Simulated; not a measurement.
AgSnF₆:
```cif
data_AgF6Sn
_chemical_formula_sum 'Ag1 Sn1 F6'
_space_group_name_H-M_alt 'P 1'
_space_group_IT_number 1
_cell_length_a 5.63336
_cell_length_b 5.23075
_cell_length_c 5.17696
_cell_angle_alpha 59.310
_cell_angle_beta 65.566
_cell_angle_gamma 66.998
loop_
_space_group_symop_operation_xyz
  'x, y, z'
loop_
_atom_site_label
_atom_site_type_symbol
_atom_site_fract_x
_atom_site_fract_y
_atom_site_fract_z
_atom_site_occupancy
Ag1 Ag 0.00000 0.00000 0.00000 1
Sn1 Sn 0.50000 0.50000 0.50000 1
F1 F 0.27908 0.56310 0.87364 1
F2 F 0.72092 0.43690 0.12636 1
F3 F 0.73783 0.75132 0.41391 1
F4 F 0.26217 0.24868 0.58609 1
F5 F 0.73456 0.12349 0.74116 1
F6 F 0.26544 0.87651 0.25884 1
```
The run started spin-polarised and ended in ferromagnetic order.

Relaxed with r²SCAN.

**Question.** Tabulate the valence density and the electron localisation function along the shortest Sn–F contact (1.93 Å), plane-wave PAW r²SCAN.

**Answer.** 

| distance from Sn (Å) | density (e/Å³) | ELF |
|---|---|---|
| 0.19 | 14.32 | 0.00 |
| 0.29 | 11.44 | 0.00 |
| 0.39 | 8.42 | 0.01 |
| 0.48 | 5.75 | 0.04 |
| 0.58 | 3.69 | 0.08 |
| 0.68 | 2.27 | 0.12 |
| 0.77 | 1.40 | 0.15 |
| 0.87 | 0.95 | 0.16 |
| 0.97 | 0.80 | 0.20 |
| 1.06 | 0.86 | 0.34 |
| 1.16 | 1.11 | 0.56 |
| 1.26 | 1.59 | 0.71 |
| 1.35 | 2.47 | 0.76 |
| 1.45 | 3.94 | 0.75 |
| 1.55 | 6.00 | 0.69 |
| 1.64 | 8.45 | 0.60 |
| 1.74 | 10.98 | 0.49 |

The density is the valence pseudo-density with augmentation charge, so density and ELF within about 1 Å of a nucleus are not all-electron values.

Space group P-1. The first step of the workflow began from a Materials Project structure, measured or hypothetical; the Crystallography Open Database files this formula in space group No. 2, but the cells were not matched. Its standing as an ambient phase is unchecked. The cell was relaxed with r²SCAN under the symmetry of its start; its stability against distortions is not shown here. Magnetic state: ferromagnetic, chosen from 3 collinear starts compared on coarse meshes (ties went to the first, and starts can fall back to one state), not a proven ground state. Other orbital occupations within this spin state were not tried. No Hubbard U is applied. Scalar-relativistic: spin–orbit coupling is off unless named, which matters more the heavier the elements.

Potentials: the later of the program's two PAW sets.
